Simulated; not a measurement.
## CmIr, relaxed from a CuAu-type start to space group Pm-3m (read at 0.02 Å)

The computed numbers are results of PBE, scalar-relativistic (collinear spin) in a plane-wave PAW code at 420 eV, Γ-centred 10×10×10 mesh, 0.05 eV Gaussian smearing; PAW files: the program's generated set soft_2.

```xyz
2
Lattice="3.4785 0.0000 0.0000 0.0000 3.4785 0.0000 0.0000 0.0000 3.4837" Properties=species:S:1:pos:R:3 pbc="T T T"
Cm    0.0000    0.0000    0.0000
Ir    1.7393    1.7393    1.7419
```

This is a trial structure made by placing the elements on a prototype's sites, so it needn't be the stable form.

Magnetic state: ferromagnetic, site spin moments Cm 6.69; Ir -0.22 μB.

Cell and atoms are those of this level's equilibrium.

Path: Γ–X–M–Γ–Z–R–A–Z | X–R | M–A, with Γ = (0.000, 0.000, 0.000), X = (0.000, 0.500, 0.000), M = (0.500, 0.500, 0.000), Z = (0.000, 0.000, 0.500), R = (0.000, 0.500, 0.500), A = (0.500, 0.500, 0.500) in reciprocal vectors of the calculation's cell.

**Question.** Is it a metal or an insulator, and if it has a gap, where are the band edges on this path?

**Answer.** A metal: bands cross the Fermi level.

Levels between -6 and 6 eV from the Fermi level at the path's named points:
```tsv
point	spin	below E_F (eV)	above E_F (eV)
Γ	up	-4.17 -4.16 -2.43 -2.43 -2.43 -2.30 -2.30 -2.30 -2.20 -1.56 -1.56 -1.55	2.60 2.62
Γ	down	-4.03 -4.03 -1.55 -1.55 -1.55	1.34 1.34 1.34 1.42 1.42 1.42 1.64 3.49 3.51
X	up	-3.85 -3.34 -3.34 -2.89 -2.89 -2.88 -2.58 -2.12 -2.12 -1.25 -0.76 -0.76 -0.26	0.04 0.59 2.23 2.25 5.93
X	down	-3.34 -2.93 -2.64 -1.81 -1.80 -1.60 -0.32	1.23 1.76 1.76 1.85 1.89 2.08 2.08 2.25 3.18 3.21
M	up	-4.94 -4.25 -2.76 -2.76 -2.60 -2.60 -2.36 -2.31 -2.31 -2.11 -2.05 -0.17	0.05 2.64 2.64 3.37
M	down	-4.73 -3.93 -2.63 -2.63 -0.43 -0.03	0.85 0.85 1.34 1.43 1.43 1.85 1.87 3.63 3.63 4.29
Z	up	-3.85 -3.35 -3.34 -2.89 -2.89 -2.88 -2.58 -2.12 -2.12 -1.26 -0.76 -0.76 -0.26	0.03 0.58 2.26 2.26 5.95
Z	down	-3.34 -2.94 -2.65 -1.80 -1.80 -1.59 -0.34	1.22 1.76 1.76 1.85 1.88 2.08 2.08 2.25 3.21 3.21
R	up	-4.94 -4.25 -2.75 -2.75 -2.60 -2.60 -2.36 -2.31 -2.31 -2.11 -2.05 -0.18	0.03 2.63 2.64 3.35
R	down	-4.73 -3.92 -2.62 -2.62 -0.44 -0.05	0.85 0.85 1.34 1.43 1.43 1.85 1.87 3.62 3.63 4.26
A	up	-2.85 -2.38 -2.38 -2.38 -2.16 -2.16 -2.16 -1.98 -1.97 -1.97 -1.49 -1.48 -1.48 -0.12 -0.11	3.36
A	down	-1.84 -1.84 -1.84 -0.87 -0.87 -0.87 -0.38 -0.38 -0.14	1.42 1.42 1.42 1.77 1.77 1.77 4.56
```

Without a U the 5f levels of Cm lie too near the Fermi level, so their share of the states there, and what hangs on it, is overstated. These numbers lack spin–orbit coupling. The run wasn't fully tested for a lower electronic state. Site moments are of spin, integrated over atomic spheres. The moments were started parallel, and the real magnetic order may be another.

The run behind this (2 atoms in its input, 2 SCF iterations) needed 38 s on 2 threads (processor not recorded). The program was a development build.
